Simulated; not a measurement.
TiRu (CsCl type), frozen-phonon scan

Relaxed TiRu (CsCl type):

```yaml
crystal:
  lattice:
    - [6.04196, 0.00000, 0.00000]
    - [3.02098, 3.02098, 0.00000]
    - [0.00000, 0.00000, 3.02098]
  atoms:
    - { symbol: Ti, position: [0.00000, 0.00000, 0.00000] }
    - { symbol: Ti, position: [0.50000, 0.00000, 0.00000] }
    - { symbol: Ru, position: [0.00000, 0.50000, 0.50000] }
    - { symbol: Ru, position: [0.50000, 0.50000, 0.50000] }
```

The atoms are displaced by Q × the pattern below (from a DFPT mode at M = (0.5, 0.5, 0.0), largest move 1; Q in Å), at fixed cell. It is one choice among 2 degenerate patterns. (q is in reciprocal vectors of the primitive cell; the cell shown is doubled to hold the pattern.)

```csv
atom,x,y,z
Ti1,0.000,1.000,0.000
Ti2,0.000,-1.000,0.000
Ru3,-0.285,0.000,0.000
Ru4,0.285,0.000,0.000
```

Calculation: LDA (plane waves to 420 eV, PAW, scalar-relativistic). k mesh 15×15×15 (Γ-centred), Fermi-Dirac smearing 0.05 eV. The energy includes the smearing's −TS. Compression counts positive. With partly filled bands, energies and forces of such displacements shift with the k mesh and the smearing. TiRu is run without spin polarisation. TiRu was relaxed with its symmetry unable to fall. The zero of ΔE is the undisplaced structure.

```tsv
Q (Å)	ΔE (meV/cell)	P (GPa)	−dE/dQ from forces (eV/Å)
-0.180	631	6.4	7.313
-0.150	432	4.4	5.945
-0.120	273	2.8	4.650
-0.090	152	1.6	3.424
-0.060	67	0.7	2.252
-0.030	17	0.2	1.117
0.000	0	0.0	0.000
0.030	17	0.2	-1.117
0.060	67	0.7	-2.252
0.090	152	1.6	-3.424
0.120	273	2.8	-4.650
0.150	432	4.4	-5.945
0.180	631	6.4	-7.313
```

Derived quantities:

| Quantity | Value |
|---|---|
| Energy at Q = 0.180 Å | 631 meV/cell |
| Space group of the distorted cell | Cmmm (No. 65), lowered from Pm-3m |
| Symmetry of the curve | even: the same for both signs |
| Shape of the curve | a single well with its minimum at or next to zero displacement |
| Harmonic wavenumber from the curvature (finite differences) | 300 cm⁻¹ |
| Wavenumber by perturbation theory (DFPT, on another k mesh) | 300 cm⁻¹ |

The 13 points together took roughly 18 core-minutes.

(A displaced cell: forces are minus the slopes of the energy, force constants its curvatures, and phonons follow from these.)
